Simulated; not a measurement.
The relaxed structure here is a generated cell of Se: the first start was made by placing the elements on the sites of a structure type, and the end was not matched to a known phase here, so it may be hypothetical. Known forms of Se include space group No. 152.

A relaxed structure of Se. Space group I4₁/amd (No. 141), AFLOW prototype A_tI4_141_a (A5, as in Sn). Method: r2SCAN (plane waves to 500 eV, PAW, scalar-relativistic).

```xyz
2
Lattice="-2.8608 2.8608 1.3640 2.8608 -2.8608 1.3640 2.8608 2.8608 -1.3640" Properties=species:S:1:pos:R:3 pbc="T T T"
Se     0.0000     2.8608     0.6820
Se     0.0000     0.0000     0.0000
```

```yaml
volume_per_atom: 22.33 Å³
band_gap: zero (metallic)
Density of states at the Fermi level: about 0.60 states/eV/atom (0.05 eV Fermi–Dirac broadening, 19×19×19 k-mesh)
shortest_distances: Se–Se 2.73 Å
k-mesh: 19×19×19
```

Band energies at high-symmetry points (eV from the Fermi level; labels of this space group; no spin-orbit coupling), from −5 eV up to 1.6 eV:

```
point                 energies
-----  -----------------------
Γ                    0.83 0.83
X      -3.13 -3.13 -3.09 -3.09
M                            –
Z            -4.63 -4.63 -3.37
Z0           -4.63 -4.63 -3.37
P      -0.63 -0.63 -0.61 -0.61
N       -3.52 -1.08 -0.11 0.75
```

No spin polarisation in the result.

The run could not lower the symmetry of its start; a shaken copy of this end point relaxes with r2SCAN to P4/mmm (No. 123) at a tolerance of 0.01 Å, Pm-3m (No. 221) at 0.1 Å, 0.23 eV/atom lower.
